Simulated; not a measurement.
An unnamed-code run. Input:

Unnamed-code input:
```yaml
crystal:
  lattice:
    - [-2.9896434595, 2.9896434595, 5.6497919182]
    - [2.9896434595, -2.9896434595, 5.6497919182]
    - [2.9896434595, 2.9896434595, -5.6497919182]
  atoms:
    - { symbol: Cd, position: [0.75, 0.25, 0.5] }
    - { symbol: Cd, position: [0.0, 0.0, 0.0] }
    - { symbol: Ge, position: [0.25, 0.75, 0.5] }
    - { symbol: Ge, position: [0.5, 0.5, 0.0] }
    - { symbol: As, position: [0.1537048284, 0.125, 0.5287048284] }
    - { symbol: As, position: [0.5962951716, 0.625, 0.4712951716] }
    - { symbol: As, position: [0.375, 0.8462951716, 0.9712951716] }
    - { symbol: As, position: [0.875, 0.4037048284, 0.0287048284] }
kpoints:
  mp_grid: { grid: [7, 7, 7] }
hamiltonian:
  xc: r2scan
  pseudopotentials: { kind: paw }
scf:
  occupations: { method: gaussian, width: 0.01 }
relax:
  f_tol: 0.01
  max_steps: 60
  cell: { stress_tol: 0.008 }
output: { eigenvalues: true }
```

Output (shortened):

```
Relaxation: its limit of steps is 60 (relax.max_steps)
Pseudopotentials: kind: paw
Pseudopotential: Cd, paw, valence charge 20
Pseudopotential: Ge, paw, valence charge 14
Pseudopotential: As, paw, valence charge 15
Functional definition: r2SCAN
Crystal: 8 atoms, lattice volume = 201.991 Å³
Basis set: ecut = 500 eV, 5093 PW (Γ), exchange–correlation on 216×216×216 points (64 copies of the dense FFT grid, shifted against one another)
Bands: 77, of which v1, the nominal top of the filled ones, is band 64 counted from 1 (63 counted from 0)
Symmetry: 8 space group operations
Space group: I-42d (ITA 122), of the structure as read, at distance tolerance 5.9e-5 Å
k-points: 40 of 343 (time reversal used)
PAW frozen core: Cd, regenerated for the run's functional
PAW frozen core: Ge, regenerated for the run's functional
PAW frozen core: As, regenerated for the run's functional
Initial wavefunctions: pseudopotential atomic-orbital guess
Eigensolver: davidson
Functional: x = r2scan, c = r2scan; τ floored in thin density (d = 2e-4 eV/Å³)
all-band conjugate gradients solve this SCF's bands
SCF 1 converged in 8 iterations: F = -44601.702795 eV  dr2 = 1.43e-8
relax step   1: F+E_penalty+E_count = -44601.70279475 eV  Δ(F+E_penalty+E_count) = +0.000e0 eV  max|allowed force component| = 1.407e-3 eV/Å  Δτ_max = 0.0000 Å  P = +0.028 GPa  Ω = 201.991 Å³  (8 SCF iters, dr2 threshold 1.00e-7 eV, accepted)
density extrapolation: transplant  |δρ|_rms = 3.077e-2 e/Å³  SAD shift = 9.182e-4 e/Å³
Crystal: 8 atoms, lattice volume = 202.093 Å³
Basis set: ecut = 500 eV, 5125 PW (Γ), exchange–correlation on 216×216×216 points (64 copies of the dense FFT grid, shifted against one another)
Initial density: handed on by an earlier stage of this run
Initial wavefunctions: those handed on with the density
SCF 2 converged in 6 iterations: F = -44601.702780 eV  dr2 = 8.23e-10
relax step   2: F+E_penalty+E_count = -44601.70277997 eV  Δ(F+E_penalty+E_count) = +1.478e-5 eV  max|allowed force component| = 7.556e-4 eV/Å  Δτ_max = 0.0000 Å  P = -0.004 GPa  Ω = 202.093 Å³  energy of the carried Pulay correction = -2.520e-5 eV  (6 SCF …
Crystal: 8 atoms, lattice volume = 202.093 Å³
Initial wavefunctions: pseudopotential atomic-orbital guess (no wavefunctions were taken with the density)
SCF 3 converged in 6 iterations: F = -44601.702802 eV  dr2 = 1.75e-13
relax step   3: F+E_penalty+E_count = -44601.70280236 eV  Δ(F+E_penalty+E_count) = -2.238e-5 eV  max|allowed force component| = 7.567e-4 eV/Å  Δτ_max = 0.0000 Å  P = -0.004 GPa  Ω = 202.093 Å³  stress off target by 4.66e-3 GPa  SCF on the basis re-selected at …
SCF converged after 6 iterations
Stability not checked: this state was not tested for a lower state beside it, because too few of the mixer's solves of this state at the end of the SCF gave a …
Free energy (F): -44601.702802 eV
Harris-Foulkes:  -44601.702802 eV  (|F-HF|=1.46e-11)
Internal energy: -44601.702802 eV  (E = F + TS)
E sigma→0 (E₀):  -44601.702802 eV
Fermi energy:    8.439916 eV
--- Per-component energies (eV) ---
  E_band       = -2434.632196
  E_kinetic    = 1643.253806
  E_local      = -20027.127700  (includes V_loc(G=0)·N_el)
  E_nonlocal   = -1772.330099
  E_hartree    = 9758.920357
  E_xc         = -771.218352
  E_vxc        = -965.057834  (∫ρ·V_xc dr)
  E_paw        = -19670.199923  (= ΣΔE_a)
  E_vpaw       = -891.466443  (= ΣTr[D̂ρ^β])
  E_aug_tail   = 0.000019  (compensation charges beyond the density's cutoff)
  E_vtau       = 60.255316  (kinetic-family band-sum trace: ∫τ·v_τ [+ j·A + Jᵃ·Aᵃ] dr)
  E_ewald      = -13753.870206
  E_core_change = -9.130704  (= ΣΔE_core)
  E_smearing   =  0.000000  (= −TS)
  E_closure    = 0.000000  (closes the sum)
  Σ components = -44601.702802   (vs F -44601.702802, Δ=0.00e0)
--- Forces (eV/Å), atoms counted from 1 ---
  atom   1  Cd     0.00000000     0.00000000     0.00000000
  atom   2  Cd     0.00000000     0.00000000     0.00000000
  atom   3  Ge     0.00000000     0.00000000     0.00000000
  atom   4  Ge     0.00000000     0.00000000     0.00000000
  atom   5  As     0.00000000    -0.00075669     0.00000000
  atom   6  As     0.00000000     0.00075669     0.00000000
  atom   7  As     0.00075669     0.00000000     0.00000000
  atom   8  As    -0.00075669     0.00000000     0.00000000
  max |Σ_I F_I| component: 1.54e-16 eV/Å
--- Stress (GPa, compression-positive) ---
       -0.003242       0.000000       0.000000
        0.000000      -0.003242       0.000000
        0.000000       0.000000      -0.004664
  P = ⅓ Tr σ = -0.0037 GPa (-0.037 kbar)
  The stress holds the Pulay correction. Without it, at fixed plane waves, as pw.x and ABINIT print it: P = -0.0434 GPa
  The stress includes an estimate of the error left by incomplete SCF convergence (largest component  0.0000 GPa …
--- Band table (eV; the first three rows and the last of 40) ---
  k-point 0: bands = ["-96.8287", "-96.8287", "-56.9956", "-56.9953", "-56.9642", "-56.9642", "-56.9640", "-56.9640", "-27.6675", "-27.6670", "-27.6665", "-27.6665", "-27.6659", "-27.6656", "-27.6654", "-27.6654", "-27.5965", "-27.5959", "-27.5957", …
  k-point 1: bands = ["-96.8287", "-96.8287", "-56.9956", "-56.9953", "-56.9642", "-56.9642", "-56.9641", "-56.9641", "-27.6675", "-27.6669", "-27.6665", "-27.6665", "-27.6659", "-27.6656", "-27.6654", "-27.6654", "-27.5964", "-27.5959", "-27.5957", …
  k-point 2: bands = ["-96.8287", "-96.8287", "-56.9955", "-56.9953", "-56.9642", "-56.9642", "-56.9641", "-56.9641", "-27.6673", "-27.6669", "-27.6667", "-27.6666", "-27.6658", "-27.6657", "-27.6654", "-27.6654", "-27.5963", "-27.5959", "-27.5958", …
  k-point 39: bands = ["-96.8287", "-96.8287", "-56.9954", "-56.9954", "-56.9642", "-56.9642", "-56.9640", "-56.9640", "-27.6675", "-27.6675", "-27.6663", "-27.6663", "-27.6656", "-27.6656", "-27.6654", "-27.6654", "-27.5962", "-27.5962", "-27.5957", …
  band table: 77 of 77 bands, residual norms ≤ 1.0e-3 eV
--- Relaxed structure (2 steps of the walk, 2 accepted, 1 SCFs on fresh bases) ---
  F+E_penalty+E_count = -44601.70280236 eV   max|allowed force component| = 7.567e-4 eV/Å   (the final SCF, on the basis selected at the relaxed cell)
to start a new deck from the relaxed geometry:
  cell:  # Å, volume = 202.0925 Å³
    - [-2.9905161833916116, 2.9905161833916116, 5.649342370423044]
    - [2.9905161833916116, -2.9905161833916116, 5.649342370423044]
    - [2.9905161833916116, 2.9905161833916116, -5.649342370423044]
  atoms:
    - { symbol: Cd, position: [0.75, 0.25, 0.49999999999999994] }
    - { symbol: Cd, position: [0.0, 0.0, 0.0] }
    - { symbol: Ge, position: [0.25, 0.75, 0.49999999999999994] }
    - { symbol: Ge, position: [0.5, 0.5, 0.0] }
    - { symbol: As, position: [0.15371059612539034, 0.12499999999999997, 0.5287105961253903] }
    - { symbol: As, position: [0.5962894038746096, 0.625, 0.47128940387460955] }
    - { symbol: As, position: [0.375, 0.8462894038746095, 0.9712894038746095] }
    - { symbol: As, position: [0.875, 0.40371059612539056, 0.028710596125390397] }
```

Cost: around 2.8 core-minutes (rough) on shared cores.

Symmetry was held in the r²SCAN relaxation. Spin–orbit coupling is left out wherever it is not named.

Potentials: the later of the program's two PAW sets.

The unnamed code is a plane-wave DFT program.
